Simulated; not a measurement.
# AcBi (CsCl-type structure)

Method: PBE, scalar-relativistic; no spin polarisation; PAW, 600 eV, 3×3×6 k-mesh, Gaussian smearing of 0.05 eV. The datasets are the program's generated set soft_2.

```xyz
8
Lattice="8.3673 0.0000 0.0000 0.0000 8.3673 0.0000 0.0000 0.0000 4.1836" Properties=species:S:1:pos:R:3 pbc="T T T"
Ac    0.0000    0.0000    0.0000
Bi    2.0918    2.0918    2.0918
Ac    0.0000    4.1836    0.0000
Bi    2.0918    6.2755    2.0918
Ac    4.1836    0.0000    0.0000
Bi    6.2755    2.0918    2.0918
Ac    4.1836    4.1836    0.0000
Bi    6.2755    6.2755    2.0918
```

The cell came from substitution into a structure type; no database entry of this phase was matched, which doesn't show that none exists.

The cell above (space group Pm-3m at a tolerance of 0.05 Å) comes from a relaxation within its symmetry on a finer mesh. All atoms were then moved at random (spread 0.15 Å) and the cell was relaxed without symmetry at fixed volume.

What does it relax into?

It doesn't stay. The energy falls by 106.8 meV/atom and the symmetry goes from Pm-3m to Cmcm (No. 63, tolerance 0.05 Å). It stays metallic. At this fixed volume the new structure stands at 2.9 GPa, so it isn't at equilibrium, and relaxing the volume would lower it further.

The relaxed cell:

```
CELL_PARAMETERS angstrom
8.34079 -1.02082 -1.08856
-1.02082 8.34075 1.08857
-0.54428 0.54428 4.40090
ATOMIC_POSITIONS crystal
Ac 0.00679 0.99947 0.90014
Bi 0.26849 0.23777 0.41189
Ac 0.00403 0.50223 0.14728
Bi 0.24233 0.76392 0.63553
Ac 0.50403 0.00223 0.14726
Bi 0.74232 0.26393 0.63552
Ac 0.50680 0.49947 0.90014
Bi 0.76850 0.73776 0.41189
```

Conventional cell at that tolerance: a = 4.47 Å, b = 12.67 Å, c = 5.18 Å, α = 90.00°, β = 90.00°, γ = 90.00°.

For elements this heavy, spin–orbit coupling would shift levels and gaps; it isn't included here. The k-mesh is coarse, so small energy differences aren't converged.

Wall times with 8 atoms in the input, where recorded: PBE single point, 16 s; PBE fixed-volume relaxation, 14 min. They ran on 2 threads (processor not recorded). The times give a sense of scale, and aren't a controlled comparison. The program was a development build.
